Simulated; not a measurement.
In plane-wave PAW PBE, BAsO₄ in the tetragonal phase (I-4; As on 2a, B on 2c, O on 8g) relaxes to a = 4.575 Å, c = 6.865 Å. As has 4 nearest neighbours from 1.71 Å (tetrahedral); B has 4 nearest neighbours from 1.48 Å (tetrahedral). Its formation energy from the elements is -1.65 eV/atom, with no fitted shifts.

It is gapped at this level: 4.45 eV (indirect). The valence maximum lies at M and the conduction minimum at Γ. The electron mass is 0.63, 0.73, 0.73 mₑ (principal values).

The bulk modulus is 51.8 GPa.

The workflow started from an entry of the Crystallography Open Database (COD), which files this formula under 2 space groups. Whether it is the stable phase at ambient conditions was not checked. The PBE relaxation kept the symmetry of its start; whether a distortion lowers the energy is not shown. The references are the lowest solids computed at this level, not always the standard phases (solids in place of the gases). Scalar-relativistic: spin–orbit coupling is off unless named, which matters more the heavier the elements.

Potentials: the later of the program's two PAW sets.
